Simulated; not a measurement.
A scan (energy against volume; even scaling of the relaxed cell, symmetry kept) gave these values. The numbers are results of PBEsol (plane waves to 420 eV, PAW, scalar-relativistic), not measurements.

The bulk modulus at fixed cell shape B₀ (third-order Birch-Murnaghan fit) is 224 GPa and the pressure derivative B₀′ (fit) is 4.8. The equilibrium volume of the fit is 10.85 Å³/atom.

Q: Of these crystals, all scanned alike, which one is it?
(A) Sn (beta-Sn type, space group I4_1/amd)
(B) VGaNi₆ (space group P4/mmm)
(C) Hf (hcp, Mg type)
(D) MgPd₅ (space group R32)

A: B, VGaNi₆ (space group P4/mmm). The others have, for the bulk modulus at fixed cell shape: Sn 56.0 GPa, Hf 114 GPa, MgPd5 167 GPa

All were relaxed with their symmetry unable to fall. Hf is run without spin polarisation. MgPd5 is run without spin polarisation. Spin-orbit coupling is left out. This structure of MgPd5 comes from the Materials Project and wasn't matched to a measured cell, so whether it has been observed is unchecked. This structure of VGaNi6 comes from the Materials Project and wasn't matched to a measured cell, so whether it has been observed is unchecked. VGaNi6 is run without spin polarisation. With the shape held, the modulus is that of even scaling; a crystal free to change shape is softer.

(A scan under strain: stresses follow from slopes of the energy per volume, elastic moduli from its curvatures.)
